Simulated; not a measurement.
The geometry is COD entry 1522858, unchecked; take it as a test cell. The listed cell was then made from it by scaling, straining or moving an atom.

ZrPt₃: DFT, LDA, PAW with the program's default frozen-core files, scalar-relativistic. What sets it apart from a plain run of this crystal: equal xx and yy strain of +2 %.

Command: `dft run input.yaml --threads 1 --pin off --max-ram 4096MiB --backend cpu --events-out ev --progress --plain --runs-dir out` The run took 11 s on 1 thread of Arm Neoverse V2 (shared host), peak memory 0.48 GiB.

```yaml
crystal:
  lattice:
    - [4.0698, 0.0, 0.0]
    - [0.0, 4.0698, 0.0]
    - [0.0, 0.0, 3.99]
  atoms:
    - { symbol: Zr, position: [0.0, 0.0, 0.0] }
    - { symbol: Pt, position: [0.0, 0.5, 0.5] }
    - { symbol: Pt, position: [0.5, 0.0, 0.5] }
    - { symbol: Pt, position: [0.5, 0.5, 0.0] }
kpoints:
  mp_grid: { grid: [9, 9, 9] }
scf:
  occupations: { method: fermi_dirac, width: 0.08 }
hamiltonian:
  xc: lda
  pseudopotentials: { kind: paw }
output:
  forces: true
  stress: true
  eigenvalues: true
  efg: { contact_densities: true }
```

Output (standing set-up lines are left out):

```
Crystal: 4 atoms, lattice volume = 66.087 Å³
Basis set: ecut = 420 eV, 1317 PW (Γ)
Symmetry: 16 space group operations
Space group: P4/mmm (ITA 123), of the structure as read, at distance tolerance 4.0e-5 Å
k-points: 75 of 729
SCF iter   1: F=—  HF=-40816.591901 eV  |F-HF|=—  |Δ(HF+E_count)|=         —  Δρ=7.14e-3  dr2=1.06e-2  ethr=1.77e-3  ⟨swp⟩=5.4  Hψ=9879  notcnv=0
preconditioner: auto → Kerker (q_TF=auto, 2.728 Å⁻¹)  [metal: Δε(μ)=0.084 eV  Ē_g=10.083 eV  σ=0.080 eV  W_gap=0.25  n_scr=26 (ndim 8)  ℏωp=28.9 eV  f_vac=0.000  D(μ)=0.61/eV (n_scr^D=0)]
SCF iter   2: F=—  HF=-40816.592972 eV  |F-HF|=—  |Δ(HF+E_count)|=   1.07e-3  Δρ=3.97e-3  dr2=3.84e-3  ethr=1.60e-5  ⟨swp⟩=2.0  Hψ=4465  notcnv=0
SCF iter   3: F=—  HF=-40816.592011 eV  |F-HF|=—  |Δ(HF+E_count)|=   9.61e-4  Δρ=3.46e-4  dr2=9.11e-5  ethr=5.82e-6  ⟨swp⟩=2.1  Hψ=4443  notcnv=0
SCF iter   4: F=—  HF=-40816.591996 eV  |F-HF|=—  |Δ(HF+E_count)|=   1.52e-5  Δρ=7.23e-5  dr2=5.66e-6  ethr=1.38e-7  ⟨swp⟩=1.7  Hψ=3560  notcnv=0
SCF iter   5: F=—  HF=-40816.591995 eV  |F-HF|=—  |Δ(HF+E_count)|=   1.30e-6  Δρ=1.76e-5  dr2=1.50e-7  ethr=8.57e-9  ⟨swp⟩=1.9  Hψ=3624  notcnv=0
SCF iter   6: F=-40816.591995 eV  HF=-40816.591995 eV  |F-HF|=4.94e-9  |Δ(HF+E_count)|=   2.68e-8  Δρ=2.83e-6  dr2=8.29e-9  ethr=1.52e-10  ⟨swp⟩=4.3  Hψ=9806  notcnv=0
SCF 1 converged in 6 iterations: F = -40816.591995 eV  dr2 = 8.29e-9
  greatest PAW one-centre occupation: 1.000 electrons in one spin orbital (limit 2), on the Pt atom at site 1 (counted from 0), in its partial waves of l = 0
SCF converged after 6 iterations
Free energy (F): -40816.591995 eV
Harris-Foulkes:  -40816.591995 eV  (|F-HF|=4.94e-9)
Internal energy: -40816.577464 eV  (E = F + TS)
E sigma→0 (E₀):  -40816.584729 eV
Entropy (-TS):   -0.014531 eV (-3.633 meV/atom)
Fermi energy:    21.406733 eV
--- Per-component energies (eV) ---
  E_band       = -556.015089
  E_kinetic    = 2248.888686
  E_local      = -5450.169344  (includes V_loc(G=0)·N_el)
  E_nonlocal   = 700.702120
  E_hartree    = 2007.018118
  E_xc         = -943.829353
  E_vxc        = -1101.637451  (∫ρ·V_xc dr)
  E_paw        = -30381.218961  (= ΣΔE_a)
  E_vpaw       = -967.835351  (= ΣTr[D̂ρ^β])
  E_aug_tail   = 0.000578  (compensation charges beyond the density's cutoff)
  E_ewald      = -8999.731319
  E_core_change = 1.762009  (= ΣΔE_core)
  E_smearing   = -0.014531  (= −TS)
  E_closure    = 0.000000  (closes the sum)
  Σ components = -40816.591995   (vs F -40816.591995, Δ=0.00e0)
--- Forces (eV/Å), atoms counted from 1 ---
  atom   1  Zr     0.00000000     0.00000000     0.00000000
  atom   2  Pt     0.00000000    -0.00000000     0.00000000
  atom   3  Pt     0.00000000     0.00000000     0.00000000
  atom   4  Pt     0.00000000     0.00000000     0.00000000
  max |Σ_I F_I| component: 2.71e-28 eV/Å
--- Stress (GPa, compression-positive) ---
      -13.470396       0.000000       0.000000
        0.000000     -13.470396       0.000000
        0.000000       0.000000     -10.283268
  P = ⅓ Tr σ = -12.4080 GPa (-124.080 kbar)
--- PAW observables at the nuclei: V_zz in 10²¹ V/m², potentials from the cell's mean, atoms counted from 1 ---
  atom   1  Zr V_zz =    -0.134406   η = 0.0000   by run symmetry: allowed
            electrostatic potential = -5937.416023 V   contact ρ = 488389.108066 e/Å³
  atom   2  Pt V_zz =    -7.276838   η = 0.4550   by run symmetry: allowed
            electrostatic potential = -16125.819618 V   contact ρ = 12038614.213162 e/Å³
  atom   3  Pt V_zz =    -7.276838   η = 0.4550   by run symmetry: allowed
            electrostatic potential = -16125.819618 V   contact ρ = 12038614.213162 e/Å³
  atom   4  Pt V_zz =    -7.461710   η = 0.0000   by run symmetry: allowed
            electrostatic potential = -16125.873766 V   contact ρ = 12038606.432139 e/Å³
--- Band table (eV; the first three rows and the last of 75) ---
  k-point 0: bands = ["-77.8716", "-77.8572", "-77.8052", "-32.0855", "-32.0855", "-32.0793", "-31.9867", "-31.9666", "-31.9666", "-31.8367", "-31.8367", "-31.8011", "-28.4937", "-6.5565", "-6.5565", "-6.5537", "11.5780", "14.2656", "14.2706", "14.5480", "14.8086", "14.8279", "14.8279", "17.4694", "17.4694", "17.6638", "19.2272", "19.4545", "20.2842", "20.7061", "20.8773", "20.8773", "22.7497", "22.7497", "23.1105", "23.3201", "23.4483", "24.8878", "25.0276", "25.0276"]
  k-point 1: bands = ["-77.8714", "-77.8572", "-77.8054", "-32.0823", "-32.0823", "-32.0746", "-31.9870", "-31.9657", "-31.9657", "-31.8409", "-31.8409", "-31.8074", "-28.4921", "-6.5656", "-6.5582", "-6.5582", "11.7435", "14.3609", "14.3973", "14.6438", "14.8717", "14.9276", "14.9276", "17.5346", "17.5346", "17.5635", "19.2471", "19.3392", "20.1599", "20.3289", "20.3289", "20.7065", "22.0192", "22.8248", "22.8248", "23.2376", "23.7805", "24.8631", "25.2783", "25.2783"]
  k-point 2: bands = ["-77.8709", "-77.8572", "-77.8059", "-32.0740", "-32.0740", "-32.0615", "-31.9878", "-31.9628", "-31.9628", "-31.8521", "-31.8521", "-31.8243", "-28.4880", "-6.5957", "-6.5622", "-6.5622", "12.2228", "14.5816", "14.7740", "14.9166", "15.0543", "15.2229", "15.2229", "17.2879", "17.7072", "17.7072", "19.0110", "19.2840", "19.3340", "19.3340", "19.7981", "20.4415", "20.7078", "22.4509", "22.4509", "23.0091", "23.6301", "24.8052", "26.1995", "26.1995"]
  k-point 74: bands = ["-77.8637", "-77.8633", "-77.8068", "-32.1052", "-32.0916", "-32.0809", "-32.0807", "-31.9276", "-31.8776", "-31.8773", "-31.8371", "-31.7826", "-28.4864", "-6.6036", "-6.5947", "-6.5931", "14.0311", "14.1105", "14.1115", "14.8566", "16.8199", "16.9022", "16.9921", "17.4675", "17.5688", "17.6966", "17.8614", "18.0967", "19.6448", "19.7919", "19.8296", "20.3886", "20.7423", "21.3943", "21.4019", "22.5820", "22.6562", "23.1762", "24.3070", "24.3929"]
```
